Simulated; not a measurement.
The lowest calculated structure of GaSb and denser ones, each relaxed at zero pressure. These are r2SCAN (plane waves to 500 eV, PAW, scalar-relativistic) values and carry that method's errors.

| structure | E − E(first row) (eV/atom) | V (Å³/atom) |
|---|---|---|
| F-43m, cF8, zinc blende type | 0 | 28.82 |
| P6₃/mmc, hP4, NiAs type | 0.33 | 23.84 |
| P6₂22, hP6 | 0.17 | 26.14 |
| Fm-3m, cF8, rock salt type | 0.30 | 23.64 |
| P6₃/mmc, hP8, AFLOW prototype AB_hP8_194_ad_f (B_i, as in TiAs) | 0.32 | 23.78 |
| Pm-3m, cP2, CsCl type | 0.51 | 22.92 |
| P4/mmm, tP2 | 0.37 | 24.29 |

### Question
Estimate from H = E + PV, with the volumes held at these values, the pressure at which each denser structure becomes favourable. Which of these comes first?

### Answer
The enthalpies cross at P = ΔE / (−ΔV); 1 eV/Å³ is 160.2 GPa.
- Fm-3m, cF8, rock salt type: 0.30 / (28.82 − 23.64) × 160.2 ≈ 9.3 GPa
- P6₂22, hP6: 0.17 / (28.82 − 26.14) × 160.2 ≈ 10 GPa
- P6₃/mmc, hP8, AFLOW prototype AB_hP8_194_ad_f (B_i, as in TiAs): 0.32 / (28.82 − 23.78) × 160.2 ≈ 10 GPa
- P6₃/mmc, hP4, NiAs type: 0.33 / (28.82 − 23.84) × 160.2 ≈ 11 GPa
- P4/mmm, tP2: 0.37 / (28.82 − 24.29) × 160.2 ≈ 13 GPa
- Pm-3m, cP2, CsCl type: 0.51 / (28.82 − 22.92) × 160.2 ≈ 14 GPa

The estimate cannot separate Fm-3m, cF8, rock salt type and P6₂22, hP6 and P6₃/mmc, hP8, AFLOW prototype AB_hP8_194_ad_f (B_i, as in TiAs) and P6₃/mmc, hP4, NiAs type, near 9.3 GPa. This leaves out the compression of both phases, so the common tangent of the full E(V) curves can lie elsewhere, the more so the higher the pressure; energy differences of these cells are good to about 0.01 eV/atom.

1 run with a doubtful electronic state, a coarser numerical grid, an end not at rest or a source that can't be used is left out. 1 generated cell of layers, chains or molecules, poorly bound without dispersion, is left out. Each run could gain symmetry but not lose that of its start, so entries can be saddle points. From databases, or of a type measured for this composition: F-43m, cF8, zinc blende type; the others are generated cells (placed on structure types, drawn at random, substituted or restacked) that were not matched to a known phase here. Static energies at zero pressure. No spin polarisation in the result.
